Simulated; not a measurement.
Rh:
```yaml
crystal:
  lattice:
    - [0.00000, 1.87707, 1.87707]
    - [1.87707, 0.00000, 1.87707]
    - [1.87707, 1.87707, 0.00000]
  atoms:
    - { symbol: Rh, position: [0.00000, 0.00000, 0.00000] }
```

Relaxed with LDA. Special points in fractions of this cell's reciprocal vectors: Γ (0.000, 0.000, 0.000); X (0.500, 0.000, 0.500); U (0.625, 0.250, 0.625); K (0.375, 0.375, 0.750); L (0.500, 0.500, 0.500); W (0.500, 0.250, 0.750).

### Question
List the band energies nearest the Fermi level at these points for plane-wave PAW LDA.

### Answer
In eV from the Fermi level; about four levels below and three above (degenerate sets whole), none deeper than 8.9 eV; … stands for higher levels left out; points with the same levels are listed once.

```
k                          below           above
-  -----------------------------  --------------
Γ  -3.30 -3.30 -3.30 -1.04 -1.04               …
X                    -6.71 -6.34  0.61 1.07 1.07
U        -5.87 -5.06 -2.20 -0.72          0.41 …
L              -6.50 -3.37 -3.37     0.63 0.63 …
W        -5.34 -4.05 -4.05 -1.28          1.07 …
```

Space group Fm-3m (fcc (Cu type)). Symmetry was held in the LDA relaxation. No spin polarisation was allowed. Spin–orbit coupling is left out wherever it is not named.

Potentials: the earlier of the program's two PAW sets. The files were generated under PBE; for other functionals the program regenerates the frozen cores, and for LDA and PBEsol the local potential too.
